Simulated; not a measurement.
CeO$_{2}$ (fluorite, Fm-3m), a = b = c = 5.464 Å, α = β = γ = 90.00°; the cell used has 3 atoms.

This is the PBE-relaxed structure.

Question: All from PBE (plane waves, PAW), unless another level is named. Estimate the band gap.

Answer: 1.89 eV (indirect).

Question: What about the smallest direct gap on the standard path?

Answer: 1.97 eV.

Question: And the formation energy from the elements (no fitted shifts)?

Answer: -3.41 eV/atom.

Question: And the valence-band maximum?

Answer: on the K–Γ line, 29 % of the way from K.

Question: Predict the conduction-band minimum.

Answer: at L (4 equivalent valleys).

Symmetry was held in the PBE relaxation. The run is not spin-polarised. The 4f shell is in the valence. No Hubbard U is applied. The references are the lowest solids computed at this level, not always the standard phases (solids in place of the gases). Spin–orbit coupling is left out wherever it is not named.

Potentials: the later of the program's two PAW sets.
